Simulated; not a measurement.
AlN (rock salt, Fm-3m) at seven volumes, the unnamed program at the PBEsol level (PAW), scaled uniformly. One row is withheld.

| V (Å³/atom) | P (GPa) | gap on the k-mesh (eV) |
|---|---|---|
| 7.530 | 29.84 | 4.96 |
| 7.778 | 18.37 | 5.02 |
| 8.026 | 8.50 | 4.84 |
| 8.275 | 0.00 | 4.55 |
| 8.523 | -7.33 | 4.27 |
| 8.771 | -13.64 | 4.00 |
| 9.019 | ? | ? |

**Question.** Fit the shown pressures and predict the withheld one.

**Answer.** P = (3/2)B₀(x^(7/2) − x^(5/2))[1 + (3/4)(B′ − 4)(x − 1)] with x = (V₀/V)^(2/3). Least squares on the six rows gives V₀ = 8.275 Å³/atom, B₀ = 263 GPa, B′ = 3.95. At V = 9.019, x = 0.9442 and P = -19.10 GPa. The run itself gave -19.07 GPa.

**Question.** Do the same for the gap.

**Answer.** A parabola in y = ln(V/V₀) gives E_g = 4.60 + (-8.4)y + (-44)y² eV; at y = 0.0861 that is 3.55 eV. The run gave 3.75 eV, so one smooth curve does not hold; the edges may move to other bands or points.

This is a known high-pressure phase of the composition, computed here without temperature. The cell at 8.275 Å³/atom was relaxed to zero pressure with PBEsol under the symmetry of its start; phonons on a q-mesh show no instability. The volume moved by -16 % from the start of the relaxation.

Potentials: the later of the program's two PAW sets.
